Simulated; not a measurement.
CsI (CsCl type, Pm-3m) at seven volumes, HSE06 in a plane-wave PAW code, scaled uniformly. One row is withheld.

| V (Å³/atom) | P (GPa) |
|---|---|
| 45.354 | 1.26 |
| 46.849 | ? |
| 48.345 | 0.34 |
| 49.840 | 0.00 |
| 51.335 | -0.29 |
| 52.830 | -0.53 |
| 54.325 | -0.73 |

### Question
Fit the shown pressures and predict the withheld one.

### Answer
P = (3/2)B₀(x^(7/2) − x^(5/2))[1 + (3/4)(B′ − 4)(x − 1)] with x = (V₀/V)^(2/3). Least squares on the six rows gives V₀ = 49.827 Å³/atom, B₀ = 10.5 GPa, B′ = 5.11. At V = 46.849, x = 1.0419 and P = 0.76 GPa. The run itself gave 0.76 GPa.

The HSE06 relaxation kept the symmetry of its start. Spin–orbit coupling is left out wherever it is not named.

Potentials: the later of the program's two PAW sets.
